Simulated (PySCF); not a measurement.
## Data sheet of CH4Mg (SMILES [CH3][MgH])

| quantity | value | level | conditions |
|---|---|---|---|
| dipole moment | 0.44 D | B3LYP/def2-TZVPD, PySCF | [1] |
| dipole moment | 0.44 D | PBE0/def2-TZVPD, PySCF | [1] |
| highest occupied level | -6.59 eV | B3LYP/def2-TZVPD, PySCF | [1] |
| highest occupied level | -6.77 eV | PBE0/def2-TZVPD, PySCF | [1] |
| mean static polarisability | 47.0 bohr³ | B3LYP/def2-TZVPD, PySCF | [1] |
| mean static polarisability | 46.6 bohr³ | PBE0/def2-TZVPD, PySCF | [1] |
| orbital gap | 5.90 eV | B3LYP/def2-TZVPD, PySCF | [1] |
| orbital gap | 6.36 eV | PBE0/def2-TZVPD, PySCF | [1] |

[1] gas phase, geometry PBE-D3(BJ)/def2-TZVP.

Each value carries the errors of the level beside it; levels differ from row to row.
